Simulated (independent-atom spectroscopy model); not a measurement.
## X-ray reflectivity of VO₂ / Al₂O₃

Calculated: specular X-ray reflectivity by Parratt recursion with Névot-Croce roughness and Henke factors; no beam divergence or background; θ is the grazing angle of incidence, not 2θ. Photon energy 10000 eV; layers from the top.

```tsv
layer	density (g/cm³)	thickness (nm)	roughness of its top (nm)
VO₂	4.02	46.4	0.67
Al₂O₃	3.95	substrate	0.58
```

(θ (°), log₁₀ R): (0.070, -0.01), (0.090, -0.01), (0.110, -0.02), (0.130, -0.02), (0.150, -0.03), (0.170, -0.04), (0.190, -0.05), (0.210, -0.08), (0.230, -0.34), (0.250, -0.81), (0.270, -1.02), (0.290, -1.32), (0.310, -1.44), (0.330, -1.64), (0.350, -1.80), (0.370, -1.88), (0.390, -2.04), (0.410, -2.18), (0.430, -2.23), (0.450, -2.36), (0.470, -2.50), (0.490, -2.54), (0.510, -2.62), (0.530, -2.76), (0.550, -2.83), (0.570, -2.87), (0.590, -2.98), (0.610, -3.09), (0.630, -3.12), (0.650, -3.18), (0.670, -3.31), (0.690, -3.37), (0.710, -3.39), (0.730, -3.48), (0.750, -3.59), (0.770, -3.62), (0.790, -3.65), (0.810, -3.77), (0.830, -3.85), (0.850, -3.86), (0.870, -3.92), (0.890, -4.03), (0.910, -4.09), (0.930, -4.09), (0.950, -4.18), (0.970, -4.29), (0.990, -4.31), (1.010, -4.33), (1.030, -4.44), (1.050, -4.53), (1.070, -4.53), (1.090, -4.57), (1.110, -4.69), (1.130, -4.76), (1.150, -4.76), (1.170, -4.82), (1.190, -4.94), (1.210, -4.98), (1.230, -4.98), (1.250, -5.07)

The reflectivity stays below one half from 0.23° on. Away from its ends the grid shows no minima deeper than 0.02 in log₁₀ R, and log₁₀ R is -5.1 at 1.25°. Above the critical angle this step would barely resolve the fastest fringes.
